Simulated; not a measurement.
Relaxed YN (rock salt):

```
YN
1.0
    0.00000     2.42806     2.42806
    2.42806     0.00000     2.42806
    2.42806     2.42806     0.00000
Y N
1 1
Direct
  0.50000   0.50000   0.50000
  0.00000   0.00000   0.00000
```

A phonon eigenvector at Γ is frozen into this cell: atom i moves by Q times the vector below, so Q is the largest atomic displacement, in Å. The cell is held. It is one choice among 3 degenerate patterns.

```tsv
atom	x	y	z
Y1	0.000	0.000	0.158
N2	0.000	0.000	-1.000
```

These are PBEsol (plane waves to 420 eV, PAW, scalar-relativistic) values and carry that method's errors. k mesh 12×12×12 (Γ-centred), Fermi-Dirac smearing 0.05 eV. The relaxation of YN began in Pnma and ended in this group. YN is run without spin polarisation. YN was relaxed with its symmetry unable to fall.

```json
[
 {"Q (Å)": "-0.180", "−dE/dQ from forces (eV/Å)": "1.008"},
 {"Q (Å)": "-0.150", "−dE/dQ from forces (eV/Å)": "0.724"},
 {"Q (Å)": "-0.120", "−dE/dQ from forces (eV/Å)": "0.490"},
 {"Q (Å)": "-0.090", "−dE/dQ from forces (eV/Å)": "0.303"},
 {"Q (Å)": "-0.060", "−dE/dQ from forces (eV/Å)": "0.162"},
 {"Q (Å)": "-0.030", "−dE/dQ from forces (eV/Å)": "0.064"},
 {"Q (Å)": "0.000", "−dE/dQ from forces (eV/Å)": "0.000"},
 {"Q (Å)": "0.030", "−dE/dQ from forces (eV/Å)": "-0.064"},
 {"Q (Å)": "0.060", "−dE/dQ from forces (eV/Å)": "-0.162"},
 {"Q (Å)": "0.090", "−dE/dQ from forces (eV/Å)": "-0.303"},
 {"Q (Å)": "0.120", "−dE/dQ from forces (eV/Å)": "-0.490"},
 {"Q (Å)": "0.150", "−dE/dQ from forces (eV/Å)": "-0.724"},
 {"Q (Å)": "0.180", "−dE/dQ from forces (eV/Å)": "-1.008"}
]
```

Q: What harmonic wavenumber does the curvature at Q = 0 give?

A: 180 cm⁻¹. E″ = 1.93 eV/Å², M = Σ mᵢ|uᵢ|² = 16.2 u, ν̃ = 521.5·√(|E″|/M).

(For displaced atoms, the force is minus the slope of the energy, and its curvature is a force constant, which sets phonon frequencies.)
